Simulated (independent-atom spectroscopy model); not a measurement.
## Ho₅Tl₃: photoelectron survey

Material: Ho₅Tl₃, density 10.507 g/cm³ (from a DFT-relaxed cell). Peak areas are calculated for a homogeneous solid (computed cross sections, dipole angular factors, TPP-2M paths, tabulated binding energies of the elements, no chemical shifts). The TPP-2M gap parameter is set to 0, which shortens the paths if the solid is an insulator. At this photon energy non-dipole terms are ignored and TPP-2M is extrapolated. Listed are full shells bound by more than 14 eV, with kinetic energy above 150 eV and area above 1 % of the strongest (a doublet is listed only if both partners pass the cuts on binding and kinetic energy, and then whole if its stronger partner passes 1 %); Auger lines and the 2s levels of N, O and F are left out, and shallow levels are bands in real solids.

Conditions: photon energy 5414.7 eV, 45° between source and analyser.

| binding energy (eV) | assignment | relative intensity |
| --- | --- | --- |
| 24.1 | Ho 5p3/2 | 3.0 |
| 30.8 | Ho 5p1/2 | 1.8 |
| 49.3 | Ho 5s | 1.9 |
| 73.5 | Tl 5p3/2 | 4.7 |
| 94.6 | Tl 5p1/2 | 2.6 |
| 117.8 | Tl 4f7/2 | 5.7 |
| 122.2 | Tl 4f5/2 | 4.6 |
| 136.0 | Tl 5s | 2.3 |
| 160.0 | Ho 4d | 29.6 |
| 308.2 | Ho 4p3/2 | 22.6 |
| 343.5 | Ho 4p1/2 | 12.7 |
| 385.0 | Tl 4d5/2 | 27.0 |
| 405.7 | Tl 4d3/2 | 19.8 |
| 432.4 | Ho 4s | 10.7 |
| 609.5 | Tl 4p3/2 | 24.0 |
| 720.5 | Tl 4p1/2 | 12.5 |
| 846.2 | Tl 4s | 9.4 |
| 1351.0 | Ho 3d5/2 | 78.9 |
| 1392.0 | Ho 3d3/2 | 56.7 |
| 1741.0 | Ho 3p3/2 | 80.2 |
| 1923.0 | Ho 3p1/2 | 42.1 |
| 2128.0 | Ho 3s | 29.3 |
| 2389.0 | Tl 3d5/2 | 100.0 |
| 2485.0 | Tl 3d3/2 | 71.9 |
| 2957.0 | Tl 3p3/2 | 59.5 |
| 3416.0 | Tl 3p1/2 | 24.6 |
| 3704.0 | Tl 3s | 14.0 |

Question: How do the shares of the listed intensity compare with the atomic fractions?

Answer: Tl: 50.9 % of the intensity, 37.5 % of the atoms; Ho: 49.1 % of the intensity, 62.5 % of the atoms. Subshell cross sections and mean free paths differ from peak to peak.
